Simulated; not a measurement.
# TaN: computed property card

TaN:
```xyz
2
Lattice="2.9364 0.0000 0.0000 -1.4682 2.5430 0.0000 0.0000 0.0000 2.8846" Properties=species:S:1:pos:R:3 pbc="T T T"
Ta     0.0000     0.0000     1.4423
N      1.4682     0.8477     0.0000
```

Space group P-6m2 (No. 187); conventional cell a = b = 2.9364 Å, c = 2.8846 Å, α = β = 90.00°, γ = 120.00°.

Method: plane-wave PAW r²SCAN. Geometry: relaxed at this level of theory. Other levels are named where they apply.

**Cell and energy**

| Property | Result |
|---|---|
| Volume per atom | 10.77 Å³ |
| Density | 15.03 g/cm³ |
| Formation energy from the elements (no fitted shifts) | -1330 meV/atom |

**Electronic structure**

| Quantity | Result |
|---|---|
| Electronic character | no gap, with almost no states at the Fermi level (zero-gap or semimetallic) |
| Density of states at the Fermi level | 0.02 states/eV per atom (mean over ±0.08 eV) |
| Gap with spin–orbit coupling | none (metallic) |

**Mechanics**

| Property | Value |
|---|---|
| Bulk modulus (Birch–Murnaghan fit) | 359 GPa |
| Pressure derivative B′ | 4.3 |
| Elastic constants (relaxed ions, GPa) | C11 = 680, C12 = 213, C13 = 151, C33 = 862, C44 = 250 |
| Mechanical stability | stable (all eigenvalues of C positive) |
| Hill bulk and shear moduli | 360 and 258 GPa |
| Young's modulus | 625 GPa |
| Poisson's ratio | 0.21 |
| Debye temperature from the elastic constants | 618 K |

**Phonons**

| Property | Value |
|---|---|
| Highest zone-centre frequency | 16.44 THz |
| Zone-centre stability | no imaginary mode at Γ |

**Charges**

| Item | Value |
|---|---|
| Bader charges | Ta +1.66, N -1.66 e |

The first step of the workflow began from a Materials Project structure, measured or hypothetical; the Crystallography Open Database files this formula in space group No. 187, but the cells were not matched. It is the WC-type phase, not the one usual at ambient conditions (hexagonal ε-TaN of the CoSn type). The cell was relaxed with r²SCAN under the symmetry of its start. The run is not spin-polarised. A small band overlap can be real or an error of a semilocal functional. As this level gives no gap, shear constants depend on the k-mesh and smearing (Fermi–Dirac, 0.1 eV here). As this level gives no gap, phonon frequencies hold no LO–TO term and depend on the k-mesh and smearing (Fermi–Dirac, 0.1 eV here). The references are the lowest solids computed at this level, not always the standard phases (solids in place of the gases). Scalar-relativistic: spin–orbit coupling is off unless named, which matters more the heavier the elements.

Potentials: the earlier of the program's two PAW sets. The files were generated under PBE; for other functionals the program regenerates the frozen cores, and for LDA and PBEsol the local potential too.
